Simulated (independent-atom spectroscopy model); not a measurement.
Simulated ion backscattering from a thin film (Rutherford cross sections with L'Ecuyer screening, mean atomic weights, no energy loss or resonances); ideal resolution, and atoms about as light as the ion give no peak. Conditions: 2 MeV ⁴He ions, scattering angle 170°.

Task: Which composition gives this spectrum?

```
energy (keV)  relative intensity
         427                0.31
        1714               100.0
        1810                69.3
```

In this model the signal per atom, relative to the largest, is 0.00449 for the peak at 427, 0.481 for the peak at 1714, 1.00 for the peak at 1810.

A. TbBRh₃
B. TbB₄Rh₄
C. TbB₂Rh₃
D. Tb₂B₆Rh₉

Result: A. Assignments: 427 B, 1714 Rh, 1810 Tb. Intensity over signal per atom gives B 0.31/0.00449 ≈ 69, Rh 100.0/0.481 ≈ 210, Tb 69.3/1.00 ≈ 69, in the ratio 1 : 3 : 1.
